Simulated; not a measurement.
# Is this Mg2NiSe3 stable against decomposition?

The calculation used an electronic-structure code, DFT PBE, scalar-relativistic, plane waves, PAW. Settings: cutoff 420 eV, Γ-centred meshes spaced at most about 0.3 Å⁻¹, and about 0.25 Å⁻¹ or finer for metals (2π included), Gaussian smearing. No spin polarisation.

Formation energies are uncorrected and refer to the elements' standard structures at the same level.

These are static total energies at zero pressure. No Hubbard U is applied to the 3d shell of Ni. The reference form of Se is held partly by dispersion forces, which this level lacks.


The candidate was reached from: Mg and Ni ordered on rock salt sites.

```
Mg Ni Se
1.0
    -1.90367    1.90367    7.88728
     1.90367   -1.90367    7.88728
     1.90367    1.90367   -7.88728
Mg Ni Se
2 1 3
Cartesian
  0.0000 0.0000 10.5001
  0.0000 0.0000 5.2744
  0.0000 0.0000 0.0000
  0.0000 0.0000 7.8873
  0.0000 0.0000 13.2996
  0.0000 0.0000 2.4750
```

The lowest competing mixture at this composition:

| phase | space group | source | share of atoms | ΔE_f (eV/atom) |
| --- | --- | --- | --- | --- |
| MgSe | P6_3mc (No. 186) | Materials Project | 0.6667 | -1.261 |
| Ni3Se2 | R32 (No. 155) | COD | 0.1389 | -0.263 |
| Ni3Se4 | Fd-3m (No. 227) | Materials Project | 0.1944 | -0.307 |

**Question.** What are the hull's energy here, the candidate's formation energy and its margin?

**Answer.** The hull lies at -0.937 eV/atom, the weighted sum of the last column. The candidate has -0.781 eV/atom, which is at least 156 meV/atom above it. The candidate matches no cell in the subsets of the Crystallography Open Database and the Materials Project at hand. Whether it is a true minimum wasn't tested by phonons.
